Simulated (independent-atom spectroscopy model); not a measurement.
# Li₂AgSn₂: neutron scattering length density

Material: Li₂AgSn₂, density 5.688 g/cm³ (from a DFT-relaxed cell). Calculated from tabulated bound coherent scattering lengths (real part) and cross sections, with absorption scaled as 1/v; nuclear scattering only.

Wavelength 0.5 Å.

```
Scattering length density                                : 1.39 × 10⁻⁶ Å⁻²
Critical q                                               : 0.00836 Å⁻¹
Absorption coefficient                                   : 0.545 cm⁻¹
Incoherent coefficient                                   : 0.0235 cm⁻¹
N × coherent cross section (no crystal structure)        : 0.144 cm⁻¹
1/e length, absorption and incoherent                    : 17.6 mm
X-ray scattering length density at Cu Kα (rₑNΣf₁, Henke) : 41.2 × 10⁻⁶ Å⁻²
```
